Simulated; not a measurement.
Unnamed-code input:

Unnamed-code input:
```yaml
crystal:
  lattice:
    - [3.884223036, 0.0, 0.0]
    - [-1.942111518, 3.3638358231, 0.0]
    - [0.0, 0.0, 6.6139021973]
  atoms:
    - { symbol: In, position: [0.0, 0.0, 0.0] }
    - { symbol: In, position: [0.0, 0.0, 0.5] }
    - { symbol: P, position: [0.3333333333, 0.6666666667, 0.25] }
    - { symbol: P, position: [0.6666666667, 0.3333333333, 0.75] }
kpoints:
  mp_grid: { grid: [12, 12, 6] }
  band_path:
    path:
      - [[0.0, 0.0, 0.0], [0.5, 0.0, 0.0], [0.3333333333, 0.3333333333, 0.0], [0.0, 0.0, 0.0], [0.0, 0.0, 0.5], [0.5, 0.0, 0.5], [0.3333333333, 0.3333333333, 0.5], [0.0, 0.0, 0.5]]  # Γ-M-K-Γ-A-L-H-A
      - [[0.5, 0.0, 0.5], [0.5, 0.0, 0.0]]  # L-M
      - [[0.3333333333, 0.3333333333, 0.5], [0.3333333333, 0.3333333333, 0.0]]  # H-K
    npoints: 12
basis: { xc_grid: 2 }
hamiltonian:
  xc: pbe
  pseudopotentials: { paw: { folder: ./paw }, kind: paw }
scf:
  n_extra_bands: 8
  convergence: { dr2_threshold: 0.0000000001 }
  occupations: { method: gaussian, width: 0.05 }
checkpoint: { write: metal.run }
output:
  forces: true
  stress: true
  eigenvalues: true
  cutoff_correction: 700 eV
  dos:
    e_range: [-15.0, 12.0]
    de: 0.05
    nscf_kmesh: { grid: [18, 18, 10] }
    projected: { site_lists: { cell: [In, P] } }
```

Output (shortened):

```
Pseudopotentials: kind: paw
Pseudopotential: In, paw, valence charge 13
Pseudopotential: P, paw, valence charge 5
Functional definition: PBE
Crystal: 4 atoms, lattice volume = 86.417 Å³
Basis set: ecut = 420 eV, 1691 PW (Γ), exchange–correlation on 54×54×90 points (8 copies of the dense FFT grid, shifted against one another)
Bands: 26, of which v1, the nominal top of the filled ones, is band 18 counted from 1 (17 counted from 0)
Symmetry: 24 space group operations
Space group: P63/mmc (ITA 194), of the structure as read, at distance tolerance 4.4e-5 Å
k-points: 76 of 864
Initial density: superposition of atomic densities (chi_scale 0.1, normalization cell, long waves kept (reshape's long-wave potential 0.00 eV rms))
Initial wavefunctions: pseudopotential atomic-orbital guess
Eigensolver: davidson
Functional: x = pbe(κ = 0.804, μ = 0.2195149727645171), c = pbe(β = 0.06672455060314922)
SCF iter   1: F=—  HF=-12707.179635 eV  |F-HF|=—  |Δ(HF+E_count)|=         —  Δρ=2.86e-2  dr2=9.83e-1  ethr=3.10e-3  ⟨swp⟩=7.5  Hψ=11234  notcnv=0  defer=19
all-band conjugate gradients solve this SCF's bands
preconditioner: auto → Kerker (q_TF=auto, 2.358 Å⁻¹)
SCF iter   2: F=—  HF=-12706.981946 eV  |F-HF|=—  |Δ(HF+E_count)|=   1.98e-1  Δρ=1.67e-2  dr2=2.72e-1  ethr=2.73e-3  ⟨swp⟩=2.0  Hψ=2997  notcnv=0  defer=185
preconditioner: auto → Resta (q_TF=auto, 2.358 Å⁻¹)
SCF iter   3: F=—  HF=-12706.937526 eV  |F-HF|=—  |Δ(HF+E_count)|=   4.44e-2  Δρ=3.00e-3  dr2=7.53e-3  ethr=7.54e-4  ⟨swp⟩=2.3  Hψ=2659  notcnv=0  defer=185
SCF iter   4: F=—  HF=-12706.939181 eV  |F-HF|=—  |Δ(HF+E_count)|=   1.66e-3  Δρ=3.99e-4  dr2=1.80e-4  ethr=2.09e-5  ⟨swp⟩=2.1  Hψ=2709  notcnv=0  defer=185
SCF iter   5: F=—  HF=-12706.939326 eV  |F-HF|=—  |Δ(HF+E_count)|=   1.45e-4  Δρ=9.57e-5  dr2=1.06e-5  ethr=5.00e-7  ⟨swp⟩=2.5  Hψ=2869  notcnv=0  defer=185
SCF iter   6: F=—  HF=-12706.939337 eV  |F-HF|=—  |Δ(HF+E_count)|=   1.11e-5  Δρ=2.21e-5  dr2=4.21e-7  ethr=2.96e-8  ⟨swp⟩=2.9  Hψ=3329  notcnv=0  defer=185
SCF iter   7: F=—  HF=-12706.939339 eV  |F-HF|=—  |Δ(HF+E_count)|=   1.89e-6  Δρ=6.27e-6  dr2=2.31e-8  ethr=1.17e-9  ⟨swp⟩=2.0  Hψ=3327  notcnv=0  defer=185
SCF iter   8: F=—  HF=-12706.939339 eV  |F-HF|=—  |Δ(HF+E_count)|=   2.03e-9  Δρ=8.73e-7  dr2=5.57e-10  ethr=6.43e-11  ⟨swp⟩=2.0  Hψ=3137  notcnv=0  defer=185
SCF iter   9: F=-12706.939339 eV  HF=-12706.939339 eV  |F-HF|=1.09e-11  |Δ(HF+E_count)|=  5.95e-10  Δρ=1.51e-7  dr2=2.72e-11  ethr=1.00e-12  ⟨swp⟩=12.2  Hψ=10696  notcnv=0
SCF 1 converged in 9 iterations: F = -12706.939339 eV  dr2 = 2.72e-11
NSCF: frozen V_eff on 111 k-points
NSCF: frozen V_eff on 222 k-points
SCF converged after 9 iterations
Free energy (F): -12706.939339 eV
Harris-Foulkes:  -12706.939339 eV  (|F-HF|=1.09e-11)
Internal energy: -12706.938182 eV  (E = F + TS)
E sigma→0 (E₀):  -12706.938760 eV
Entropy (-TS):   -0.001157 eV (-0.289 meV/atom)
Estimated correction to a cutoff of 700 eV: -0.002334 eV
Fermi energy:    9.043063 eV
--- Per-component energies (eV) ---
  E_band       = -34.307050
  E_kinetic    = 570.338961
  E_local      = -2322.112427  (includes V_loc(G=0)·N_el)
  E_nonlocal   = 720.196804
  E_hartree    = 933.222422
  E_xc         = -429.550387
  E_vxc        = -298.271304  (∫ρ·V_xc dr)
  E_paw        = -9536.085730  (= ΣΔE_a)
  E_vpaw       = -570.904227  (= ΣTr[D̂ρ^β])
  E_aug_tail   = 0.000296  (compensation charges beyond the density's cutoff)
  E_ewald      = -2642.948120
  E_smearing   = -0.001157  (= −TS)
  E_closure    = 0.000000  (closes the sum)
  Σ components = -12706.939339   (vs F -12706.939339, Δ=0.00e0)
  [band-id]    e_kinetic+e_local+e_nonlocal+2·e_hartree+e_vxc+e_vpaw+e_augmentation_tail = -34.307054   (vs E_band -34.307050, Δ=-4.43e-6)
--- Forces (eV/Å), atoms counted from 1 ---
  atom   1  In     0.00000000     0.00000000     0.00000000
  atom   2  In     0.00000000     0.00000000     0.00000000
  atom   3  P      0.00000000     0.00000000     0.00000000
  atom   4  P      0.00000000     0.00000000     0.00000000
  max |Σ_I F_I| component: 1.85e-17 eV/Å
--- Stress (GPa, compression-positive) ---
        0.000521       0.000000       0.000000
        0.000000       0.000521       0.000000
        0.000000       0.000000       0.000140
  P = ⅓ Tr σ = 0.0004 GPa (0.004 kbar)
  The stress holds the Pulay correction. Without it, at fixed plane waves, as pw.x and ABINIT print it: P = -0.0220 GPa
  The stress includes an estimate of the error left by incomplete SCF convergence (largest component 0.0000 GPa).
--- Band table (eV; the first three rows and the last of 76) ---
  k-point 0: bands = ["-5.4223", "-5.3228", "-5.3228", "-5.2305", "-5.2305", "-5.2232", "-5.2232", "-5.1260", "-5.1260", "-5.1036", "-2.9330", "-1.0317", "2.3057", "8.4615", "8.6976", "8.6976", "9.0429", "9.2930", "9.2930", "11.4795", "13.8720", "13.8720", "15.1159", "15.1159", "15.2065", "15.3107"]
  k-point 1: bands = ["-5.4001", "-5.3142", "-5.3142", "-5.2343", "-5.2343", "-5.2193", "-5.2193", "-5.1351", "-5.1351", "-5.1242", "-2.8540", "-1.2658", "2.6837", "7.4123", "8.7448", "8.7448", "9.2627", "9.2627", "9.9524", "11.5087", "13.8377", "13.8377", "14.7424", "14.7424", "14.9928", "15.0848"]
  k-point 2: bands = ["-5.3402", "-5.2922", "-5.2922", "-5.2460", "-5.2460", "-5.2072", "-5.2072", "-5.1810", "-5.1586", "-5.1586", "-2.6193", "-1.7535", "3.5977", "6.0794", "8.8700", "8.8700", "9.1717", "9.1717", "10.8474", "11.5373", "13.8060", "13.8060", "14.2249", "14.2249", "14.6263", "14.6711"]
  k-point 75: bands = ["-5.3902", "-5.3902", "-5.2861", "-5.2861", "-5.1983", "-5.1983", "-5.1831", "-5.1831", "-5.1686", "-5.1686", "-0.0453", "-0.0453", "3.2749", "3.2749", "5.0125", "5.0125", "8.7045", "8.7045", "10.4212", "10.4212", "11.5853", "11.5853", "15.3910", "15.3910", "17.0435", "17.0435"]
  band table: 26 of 26 bands, residual norms ≤ 1.0e-3 eV
```

Cost: around 40 core-seconds (rough) on shared cores.

Space group P6_3/mmc (NiAs type). The start of the workflow was typed in or built on a structure type; neither database checked (COD, Materials Project) lists it. It is not the phase usual at ambient conditions (space group No. 216). Symmetry was held in the PBE relaxation; whether a distortion lowers the energy is not shown. Scalar-relativistic: spin–orbit coupling is off unless named, which matters more the heavier the elements.

Potentials: the earlier of the program's two PAW sets.

The unnamed code is a plane-wave DFT program.
